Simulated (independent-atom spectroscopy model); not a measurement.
Photoelectron survey of YMo₆Se₈

Material: YMo₆Se₈, density 6.895 g/cm³ (from a DFT-relaxed cell). Simulated without chemical shifts from Dirac-Slater cross sections, dipole angular factors and TPP-2M paths; analyser transmission is flat. The TPP-2M gap parameter is set to 0, which shortens the paths if the solid is an insulator. Listed are full shells bound by more than 14 eV, with kinetic energy above 150 eV and area above 1 % of the strongest (a doublet is listed only if both partners pass the cuts on binding and kinetic energy, and then whole if its stronger partner passes 1 %); Auger lines and the 2s levels of N, O and F are left out, and shallow levels are bands in real solids.

Conditions: photon energy 1486.7 eV, 60° between source and analyser.

| binding energy (eV) | assignment | relative intensity |
| --- | --- | --- |
| 23.1 | Y 4p3/2 | 2.1 |
| 24.4 | Y 4p1/2 | 1.1 |
| 35.5 | Mo 4p3/2 | 17.8 |
| 37.6 | Mo 4p1/2 | 9.2 |
| 43.8 | Y 4s | 1.1 |
| 54.6 | Se 3d5/2 | 35.5 |
| 55.5 | Se 3d3/2 | 24.4 |
| 63.2 | Mo 4s | 9.1 |
| 155.8 | Y 3d5/2 | 11.0 |
| 157.7 | Y 3d3/2 | 7.5 |
| 160.7 | Se 3p3/2 | 76.6 |
| 166.5 | Se 3p1/2 | 39.6 |
| 227.9 | Mo 3d5/2 | 100.0 |
| 229.6 | Se 3s | 36.2 |
| 231.1 | Mo 3d3/2 | 68.9 |
| 298.8 | Y 3p3/2 | 14.0 |
| 310.6 | Y 3p1/2 | 7.1 |
| 392.0 | Y 3s | 5.7 |
| 394.0 | Mo 3p3/2 | 99.6 |
| 411.6 | Mo 3p1/2 | 50.1 |
| 506.3 | Mo 3s | 37.4 |
